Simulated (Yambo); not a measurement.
Yambo run on Si (space group P6_3/mmc, No. 194). The wavefunctions are norm-conserving PBE (Quantum ESPRESSO, 36 Ry, scalar-relativistic) ones on a 6×6×2 mesh (8 occupied bands); a = b = 3.831 Å, c = 6.333 Å, α = β = 90.00°, γ = 120.00°.

Yambo input:

```
gw0
dyson
el_el_corr
HF_and_locXC
ppa
em1d
EXXRLvcs= 36 Ry
VXCRLvcs= 144 Ry
Chimod= "HARTREE"
% BndsRnXp
 1 | 176 |
%
NGsBlkXp= 10 Ry
% LongDrXp
 1.0 | 1.0 | 1.0 |
%
PPAPntXp= 27.2114 eV
% GbndRnge
 1 | 176 |
%
GTermKind= "BG"
DysSolver= "n"
ExtendOut
% QPkrange
 1 | 1 | 8 | 9 |
 7 | 7 | 9 | 9 |
%
```

k points by index: 1 = Γ, 7 = M.

Table of the .qp output:

```
#    K-point    Band    Eo [eV]    E [eV]    E-Eo [eV]    Vxc [eV]    Vnlxc [eV]    Sc|Eo [eV]    Sc|E [eV]    dSc/dw|Eo [eV]    Re(Z)    Im(Z)
#
    1    8    0.000000    -0.590732    -0.590732    -11.42878    -12.73191    0.536840    0.712400    -8.085911    0.770916    -0.001647
    1    9    1.022259    1.046915    0.024656    -10.06596    -6.136279    -3.897993    -3.905022    -7.718999    0.779014    -0.001614
    7    9    0.417053    0.383520    -0.033533    -9.055112    -5.389927    -3.707805    -3.698719    -7.401187    0.786167    -0.001627
```
(The two width columns are left out.) Convergence of these settings isn't established.

Geometry of the Materials Project entry, not relaxed at this level.

This is not the ordinary phase of the substance; no match was found in the copy of COD used, and its stability was not checked.
